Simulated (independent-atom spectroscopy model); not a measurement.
## Neutron scattering length density of Ce₄Y₂O₁₁

Material: Ce₄Y₂O₁₁, density 6.237 g/cm³ (from a DFT-relaxed cell). Calculated from tabulated bound coherent scattering lengths (real part) and cross sections, with absorption scaled as 1/v; nuclear scattering only.

Input settings:

```yaml
task: "neutron"
elements: ["Ce", "Y", "O"]
counts: [4, 2, 11]
density: 6.237   # g/cm^3
wavelength: 1.0   # A
hydrogen: "none present"
```

Wavelength 1 Å.

- Scattering length density: 4.06 × 10⁻⁶ Å⁻²
- Critical q: 0.0143 Å⁻¹
- Absorption coefficient: 0.0116 cm⁻¹
- Incoherent coefficient: 0.00123 cm⁻¹
- N × coherent cross section (no crystal structure): 0.302 cm⁻¹
- 1/e length, absorption and incoherent: 779 mm
- X-ray scattering length density at Cu Kα (rₑNΣf₁, Henke): 45.2 × 10⁻⁶ Å⁻²
